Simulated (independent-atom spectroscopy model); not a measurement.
X-ray reflectivity of Co / GaN

Calculated: specular X-ray reflectivity by Parratt recursion with Névot-Croce roughness and Henke factors; no beam divergence or background; θ is the grazing angle of incidence, not 2θ. Photon energy 10000 eV; layers from the top.

```csv
layer,density (g/cm³),thickness (nm),roughness of its top (nm)
Co,7.65,40.3,0.77
GaN,6.15,substrate,0.71
```

(θ (°), log₁₀ R): (0.070, -0.02), (0.090, -0.03), (0.110, -0.03), (0.130, -0.04), (0.150, -0.05), (0.170, -0.06), (0.190, -0.07), (0.210, -0.08), (0.230, -0.10), (0.250, -0.12), (0.270, -0.15), (0.290, -0.22), (0.310, -0.42), (0.330, -0.69), (0.350, -1.00), (0.370, -1.12), (0.390, -1.29), (0.410, -1.57), (0.430, -1.53), (0.450, -1.69), (0.470, -1.98), (0.490, -1.91), (0.510, -1.95), (0.530, -2.25), (0.550, -2.34), (0.570, -2.23), (0.590, -2.37), (0.610, -2.68), (0.630, -2.64), (0.650, -2.55), (0.670, -2.73), (0.690, -3.03), (0.710, -2.94), (0.730, -2.85), (0.750, -3.04), (0.770, -3.35), (0.790, -3.25), (0.810, -3.14), (0.830, -3.32), (0.850, -3.65)

The reflectivity stays below one half from 0.31° on. Away from its ends the grid shows 6 minima deeper than 0.02 in log₁₀ R, and log₁₀ R is -3.6 at 0.85°.
